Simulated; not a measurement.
# Energy landscape near a KCd3 structure

These are results of DFT PBEsol, scalar-relativistic, plane waves, PAW, not measurements.

Settings: cutoff 420 eV, Γ-centred mesh 10×10×10 on the computed 4-atom cell, Gaussian smearing of 0.10 eV; no spin polarisation.

Reference cell:

```yaml
crystal:
  lattice:
    - [0.00000, 3.91074, 3.91074]
    - [3.91074, 0.00000, 3.91074]
    - [3.91074, 3.91074, 0.00000]
  atoms:
    - { symbol: K, position: [0.00000, 0.00000, 0.00000] }
    - { symbol: Cd, position: [0.25000, 0.25000, 0.25000] }
    - { symbol: Cd, position: [0.75000, 0.75000, 0.75000] }
    - { symbol: Cd, position: [0.50000, 0.50000, 0.50000] }
```

Each variant moves atoms of this cell by the vectors given, if any (Å), and then applies a symmetric strain (tensor components, Cartesian axes). The reference cell isn't relaxed at this level. Energies are per atom at zero smearing, counted from the lowest variant. Pressure is positive in compression.

1. strain (xx yy zz yz xz xy, %) -0.31 -0.31 -0.31 0.00 0.00 0.00
2. strain (xx yy zz yz xz xy, %) -1.41 -1.41 -1.41 0.00 0.00 0.00
3. strain (xx yy zz yz xz xy, %) -0.54 -0.54 -0.54 0.00 0.00 0.00
4. strain (xx yy zz yz xz xy, %) -0.17 -0.17 -0.17 0.00 0.00 0.00
5. strain (xx yy zz yz xz xy, %) 3.94 3.94 3.94 0.00 0.00 0.00

```csv
result,ΔE (meV/atom),P (GPa)
A,13.0,-2.28
B,78.7,-2.96
C,10.0,-2.21
D,14.7,-2.31
E,0.0,-1.95
```

Q: Which variant gave which result?

A: A is 1, B is 5, C is 3, D is 4, E is 2. The pressure falls as the cell grows: from the smallest volume to the largest the variants are 2, 3, 1, 4, 5.

Cost: 5 timed runs behind this (PBEsol single point; inputs of 4 atoms) needed 11 to 15 s of wall time each (median 12 s), on one thread (processor not recorded). Launch command: `dft run input.yaml --threads 1 --pin off --max-ram 1331MiB --backend cpu --events-out ev --progress --plain --runs-dir out`. The program was a development build.
